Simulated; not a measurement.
InPt3C:
```
CELL_PARAMETERS angstrom
      4.22251     0.00000     0.00000
      0.00000     4.22251     0.00000
      0.00000     0.00000     4.22251
ATOMIC_POSITIONS crystal
  In 0.00000 0.00000 0.00000
  Pt 0.00000 0.50000 0.50000
  Pt 0.50000 0.00000 0.50000
  Pt 0.50000 0.50000 0.00000
  C  0.50000 0.50000 0.50000
```

Relaxed with r²SCAN. Special points in fractions of this cell's reciprocal vectors: Γ (0.000, 0.000, 0.000); X (0.000, 0.500, 0.000); M (0.500, 0.500, 0.000); R (0.500, 0.500, 0.500).

Q: List the band energies nearest the Fermi level at these points for DFT-r²SCAN with PAW potentials.

A: In eV from the Fermi level; about four levels below and three above (degenerate sets whole), none deeper than 8.9 eV; points with the same levels are listed once.

| k | below | above |
|---|---|---|
| Γ | -1.18 -1.10 -1.10 -1.10 | 1.63 1.63 1.63 |
| X | -2.40 -1.10 -0.29 -0.29 | 1.26 2.99 3.78 |
| M | -2.47 -1.61 -0.60 -0.60 | 0.99 2.29 5.04 5.04 |
| R | -2.44 -2.44 -1.33 -1.33 -1.33 | 0.96 0.96 0.96 |

Space group Pm-3m (anti-perovskite). The start of the workflow was typed in or built on a structure type; neither database checked (COD, Materials Project) lists it. Whether it is the stable phase at ambient conditions was not checked. The r²SCAN relaxation kept the symmetry of its start; its stability against distortions is not shown here. The run is not spin-polarised. Its formation energy is positive at this level, so the cell may be metastable or incomplete. Scalar-relativistic: spin–orbit coupling is off unless named, which matters more the heavier the elements.

Potentials: the earlier of the program's two PAW sets. The files were generated under PBE; for other functionals the program regenerates the frozen cores, and for LDA and PBEsol the local potential too.
